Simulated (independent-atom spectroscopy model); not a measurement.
## Data sheet for CoPdO₂ from an independent-atom model

Density 7.843 g/cm³ (from a cell in the Crystallography Open Database); formula mass 197 g/mol; mass fractions Co 29.9 %, Pd 53.9 %, O 16.2 %.

**Photoelectron survey.** Simulated survey. Each area is atoms × Dirac-Hartree-Slater cross section × dipole angular factor (unpolarised light) × TPP-2M mean free path, with flat transmission and tabulated elemental binding energies, so there are no chemical shifts. The TPP-2M gap parameter is set to 0, which shortens the paths if the solid is an insulator. Listed are full shells bound by more than 14 eV, with kinetic energy above 150 eV and area above 1 % of the strongest (a doublet is listed only if both partners pass the cuts on binding and kinetic energy, and then whole if its stronger partner passes 1 %); Auger lines and the 2s levels of N, O and F are left out, and shallow levels are bands in real solids.

Conditions: photon energy 1253.6 eV, 60° between source and analyser.

Peaks as binding energy (eV) (assignment, relative intensity): 50.9 (Pd 4p3/2, 14.1), 55.7 (Pd 4p1/2, 7.2), 58.9 (Co 3p3/2, 15.6), 59.9 (Co 3p1/2, 8.0), 87.1 (Pd 4s, 6.6), 101.0 (Co 3s, 9.1), 335.2 (Pd 3d5/2, 100.0), 340.5 (Pd 3d3/2, 68.6), 532.0 (O 1s, 52.9), 532.3 (Pd 3p3/2, 58.6), 559.9 (Pd 3p1/2, 28.0), 671.6 (Pd 3s, 18.6), 778.1 (Co 2p3/2, 79.7), 793.2 (Co 2p1/2, 40.2), 925.1 (Co 2s, 21.9).

**Electron mean free paths.** Calculated: TPP-2M for λ, Dirac partial waves of free atoms for elastic scattering, and the effective attenuation length L = λ(1 − 0.738 ω), ω being the single-scattering albedo. The TPP-2M gap parameter is set to 0, which shortens the paths if the solid is an insulator. Both formulas are extrapolated above 2 keV.

TPP-2M valence count per formula unit: 31; free-electron plasmon energy 32.0 eV.

| energy (eV) | inelastic λ (nm) | elastic (nm) | transport (nm) | albedo | attenuation length (nm) |
| --- | --- | --- | --- | --- | --- |
| 100 | 0.450 | 0.249 | 0.524 | 0.462 | 0.296 |
| 200 | 0.578 | 0.363 | 0.865 | 0.401 | 0.407 |
| 292 | 0.710 | 0.444 | 1.17 | 0.378 | 0.512 |
| 500 | 1.00 | 0.595 | 1.96 | 0.338 | 0.751 |
| 1400 | 2.12 | 1.05 | 6.87 | 0.236 | 1.75 |
| 3000 | 3.87 | 1.67 | 19.9 | 0.163 | 3.40 |
| 8000 | 8.69 | 3.20 | 88.4 | 0.089 | 8.12 |
| 9210 | 9.78 | 3.53 | 110 | 0.082 | 9.20 |

**X-ray optical constants.** With n = 1 − δ + iβ, δ and β are computed by summing Henke factors over the formula unit; they are rough near edges. The attenuation length counts photoabsorption alone, and no critical angle is given where β exceeds 0.3 δ.

```tsv
hν (eV)	δ	β	attenuation length (μm)	critical angle (°)
53.3	1.158e-01	1.556e-01	0.0119	–
76.3	1.059e-01	8.725e-02	0.0148	–
85.2	9.596e-02	5.940e-02	0.0195	–
91.84	8.450e-02	4.457e-02	0.0241	–
277	9.004e-03	2.478e-03	0.144	7.69
524.9	2.484e-03	1.745e-03	0.108	–
2984.3	1.459e-04	1.225e-05	2.70	0.979
4510.8	7.020e-05	9.504e-06	2.30	0.679
17479.3	4.774e-06	1.072e-07	52.6	0.177
22900	2.738e-06	3.837e-08	112	0.134
```

The total electron density is 2.13 per Å³.

**X-ray fluorescence.** Simulated primary fluorescence of a thick homogeneous sample (Sherman equation, xraylib cascade cross sections); no secondary enhancement or detector response. Only a fixed set of main lines is modelled (Kα, Kβ; from Sc Lℓ, Lη, Lα, Lβ1-4,6,15, Lγ1-3; from Gd Mα and Mβ, which are rough), and Siegbahn partners within 80 eV are merged at their weighted mean. Lines under 1 keV or 0.3 % are left out.

Conditions: 17.479 keV photons, incidence 90°, take-off 30° from the surface.

| energy (keV) | assignment | relative intensity | depth (μm) |
| --- | --- | --- | --- |
| 2.838 | Pd Lα1,2 | 2.8 | 1.1 |
| 2.990 | Pd Lβ1 | 1.2 | 1.3 |
| 3.062 | Pd Lβ3,4 | 0.65 | 1.4 |
| 6.925 | Co Kα1,2 | 100.0 | 3.3 |
| 7.649 | Co Kβ1,3 | 17.2 | 4.2 |

The depth is the 1/e sampling depth of each line in this geometry.
